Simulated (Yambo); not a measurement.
Quantum ESPRESSO input (LDA, PseudoDojo standard norm-conserving files, scalar-relativistic) whose wavefunctions are converted with p2y:

```
&CONTROL
  calculation = 'nscf'
  pseudo_dir = './pseudo'
  outdir = './out'
/
&SYSTEM
  ibrav = 0
  nat = 10
  ntyp = 3
  ecutwfc = 88.0
  ecutrho = 352.0
  occupations = 'fixed'
  force_symmorphic = .true.
  nbnd = 184
/
&ELECTRONS
  conv_thr = 1e-08
  diago_full_acc = .true.
  diago_thr_init = 1e-08
/
ATOMIC_SPECIES
N 14.0070 N.upf
O 15.9990 O.upf
Na 22.9898 Na.upf
CELL_PARAMETERS angstrom
  2.524330040000   1.457422628000   5.436517000000
 -2.524330040000   1.457422628000   5.436517000000
  0.000000000000  -2.914845256000   5.436517000000
ATOMIC_POSITIONS crystal
N   0.250000000000   0.250000000000   0.250000000000
N   0.750000000000   0.750000000000   0.750000000000
O   0.250000000000   0.000703000000   0.499297000000
O   0.750000000000   0.999297000000   0.500703000000
O   0.499297000000   0.250000000000   0.000703000000
O   0.500703000000   0.750000000000   0.999297000000
O   0.000703000000   0.499297000000   0.250000000000
O   0.999297000000   0.500703000000   0.750000000000
Na   0.000000000000   0.000000000000   0.000000000000
Na   0.500000000000   0.500000000000   0.500000000000
K_POINTS automatic
1 1 1 0 0 0
```

Yambo's initialisation report on symmetry, reciprocal space, the k grid and the gaps on this mesh:

```
  [02.02] Symmetries
  ==================

  Inversion symmetry    : yes
  Spatial inversion     : yes
  Inversion index       :   4
  K-space Time-reversal : no
  Magnetic symmetries   : no
  Group table correct   : yes
  Symmetries units      :  [cc]

  [02.03] Reciprocal space
  ========================

  nG shells         :   6089
  nG charge         :   90397
  nG WFs            :  11317
  nC WFs            :  11317
  G-vecs. in first 80 shells:  [ Number ]
     1    3    9   15   21   23   29   35   47
    53   59   65   71   83   89   95   97  109
   121  127  139  145  151  163  175  181  193
   199  201  213  219  231  243  249  261  267
    279   285   297   309   321   333   345   357   369
    375   387   393   399   401   407   419   425   437
    443   455   461   473   485   497   509   521   527
    533   545   557   563   575   587   599   623   635
    641   653   659   671   677   679   703   715
  ...
  Shell energy in first 80 shells:  [ mHa ]
    0.00000      187.021      309.927      372.267      621.629      748.084      808.650      867.441      1054.46
    1177.37      1239.71      1307.37      1489.07      1615.52      1619.07      1676.09      1683.19      2044.81
    2107.15      2174.81      2356.51      2367.16      2486.51      2543.53      2550.63      2602.32      2789.34
    2803.54      2992.34      3042.25      3234.60      3350.41      3353.96      3469.76      3656.78      3670.98
    3779.69      3800.99      3842.03      3859.78      4091.39      4102.04      4217.85      4278.41      4285.51
    4362.05      4538.42      4647.13      4668.43      4675.53      4709.47      4777.13      4958.83      5088.84
    5145.85      5152.95      5229.49      5514.57      5535.87      5542.97      5576.91      5594.66      5608.86
    5644.58      5826.27      5836.92      5956.28      6013.29      6072.08      6096.93      6259.11      6273.30
    6294.60      6462.10      6476.30      6512.02      6704.36      6732.76      6820.17      6823.72
  ...

  [02.04] K-grid lattice
  ======================

  Compatible Grid is   : 0D
  K lattice UC volume  :  0.306295 [a.u.]

  IBZ K-points                                      :  1
  BZ  K-points                                      :  1

  K/Q-points units:
  rlu = crystal or reduced units; cc = cartesian coordinates; iku = interal k-units

  K [1]          [rlu]:  0.000000  0.000000  0.000000
         WF components:  11317

  [02.05] Energies & Occupations
  ==============================

  [X] === General ===
  [X] Electronic Temperature                        :  0.000000  0.000000 [eV K]
  [X] Bosonic    Temperature                        :  0.000000  0.000000 [eV K]
  [X] Finite Temperature mode                       : no
  [X] El. density                                   :  0.53331E+24 [cm-3]
  [X] Fermi Level                                   :  1.539488 [eV]

  [X] === Gaps and Widths ===
  [X] Conduction Band Min                           :  3.230798 [eV]
  [X] Valence Band Max                              :  0.000000 [eV]
  [X] Filled Bands                                  :   32
  [X] Empty Bands                                   :   33  184
  [X] Direct Gap                                    :  3.230798 [eV]
  [X] Direct Gap localized at k                     :  1
```
The gaps are LDA values on this mesh alone; only operations without fractional translations are kept.

Geometry of the Materials Project entry, not relaxed at this level.
